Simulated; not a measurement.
Input and command of a plane-wave DFT calculation:

```yaml
crystal:
  lattice:
    - [3.6009508798, 0.0, 0.0]
    - [-1.8004754399, 3.1185149397, 0.0]
    - [0.0, 0.0, 12.7575380598]
  atoms:
    - { symbol: Be, position: [0.3333333333, 0.6666666667, 0.25] }
    - { symbol: Be, position: [0.6666666667, 0.3333333333, 0.75] }
    - { symbol: Ge, position: [0.0, 0.0, 0.0] }
    - { symbol: Ge, position: [0.0, 0.0, 0.5] }
    - { symbol: P, position: [0.3333333333, 0.6666666667, 0.08955] }
    - { symbol: P, position: [0.6666666667, 0.3333333333, 0.58955] }
    - { symbol: P, position: [0.3333333333, 0.6666666667, 0.41045] }
    - { symbol: P, position: [0.6666666667, 0.3333333333, 0.91045] }
basis:
  ecutwfc: 420
kpoints:
  mp_grid: { grid: [6, 6, 2] }
hamiltonian:
  xc: pbe
scf:
  occupations: { method: gaussian, width: 0.1 }
  lower_state_search: "off"
output:
  forces: true
  stress: true
  eigenvalues: true
relax:
  adjacent_minimum: "off"
  f_tol: 0.04
  max_steps: 70
  cell: { stress_tol: 0.4 }
```

```bash
dft run input.yaml --threads 1 --pin off --max-ram 2560MiB --backend cpu --events-out ev --progress --plain --runs-dir out
```

Processor: Arm Neoverse V1, 1 thread, on a host shared with other jobs.

**Question.** How long does it run, and how much memory does it take?

**Answer.** About 31 s on 1 thread of Arm Neoverse V1, on a shared host, peak memory 0.42 GiB. It solves 34 bands at 14 k points (the mesh reduced by symmetry) with about 2985 plane waves (on the last cell), in 34 SCF iterations over 5 ionic steps.
